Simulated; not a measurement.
Suppose Sn2GeTe3 takes space group P6/mmm (No. 191), with Sn on 2d; Ge on 1b; Te on 2c and 1a.

Method: DFT PBE, scalar-relativistic, plane waves, PAW. Cutoff 420 eV, Γ-centred mesh, Gaussian smearing, no spin polarisation.

Formation energies are uncorrected and refer to the elements' standard structures at the same level. The references include grey tin.

Task: Which cell and coordinates does it relax to?

Result:

Space group P6/mmm (No. 191). a = 5.675 Å, b = 5.675 Å, c = 6.242 Å, α = 90.00°, β = 90.00°, γ = 120.00°
```
atom  site  symmetry       x       y       z
  Sn    2d      -6m2  0.3333  0.6667  0.5000
  Ge    1b     6/mmm  0.0000  0.0000  0.5000
  Te    2c      -6m2  0.3333  0.6667  0.0000
  Te    1a     6/mmm  0.0000  0.0000  0.0000
```

Around Sn lie 2 Te at 3.12 Å, 3 Ge at 3.28 Å and 3 Sn at 3.28 Å; Ge has 2 Te at 3.12 Å and 6 Sn at 3.28 Å; around Te on a site of symmetry -6m2 lie 2 Sn at 3.12 Å and 6 Te at 3.28 Å; around Te on a site of symmetry 6/mmm lie 2 Ge at 3.12 Å and 6 Te at 3.28 Å. Another local minimum with the same sites may exist.

Task: And its energy and gap?

Result: The energy over the elements is +0.15 eV/atom and the gap on the 12×12×6 mesh of the 6-atom cell is 0 eV (a metal). A positive value: parting into the elements would lower its energy.

The last run used Gaussian smearing of 0.10 eV. These runs have no spin–orbit coupling, which can matter for Te. The reference form of Te is held partly by dispersion forces, which this level lacks. Symmetry constrained the relaxation, so the result can be a saddle point. Another cell of Sn2GeTe3 relaxed alike, in R-3m, lies 126 meV/atom lower, so this cell isn't the stable form at this level.

Wall time of the runs with 6 atoms in the input, where recorded: PBE single point, 19 s; PBE cell relaxation (4 runs), 1.8 to 4 min each. They ran on one thread of Intel Xeon at 2.5 GHz (Skylake/Cascade Lake). Launch command: `dft run input.yaml --threads 1 --pin off --max-ram 2560MiB --backend cpu --events-out ev --progress --plain --runs-dir out`. Each time covers all that its run computed. The hosts were shared with other jobs. The program was a development build.
